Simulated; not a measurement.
Problem. Each is relaxed and computed with an electronic-structure code at the PBEsol level (PAW). Which is the only metal?
(A) SnC, wurtzite
(B) LaC, rock salt
(C) NaCl, rock salt
(D) MgO, rock salt

Solution. B, LaC, rock salt. LaC: metal; MgO: gap 4.62 eV (direct); SnC: gap 0.96 eV (direct); NaCl: gap 5.01 eV (direct). Typed or built starts, not in the databases checked: LaC, rock salt; SnC, wurtzite. Unstable at this level: LaC, rock salt. All cells were relaxed under the symmetry of their starts (and spin orders); stability against distortions was not tested throughout. Scalar-relativistic: spin–orbit coupling is off unless named, which matters more the heavier the elements.

Potentials: the earlier of the program's two PAW sets. The files were generated under PBE; for other functionals the program regenerates the frozen cores, and for LDA and PBEsol the local potential too.
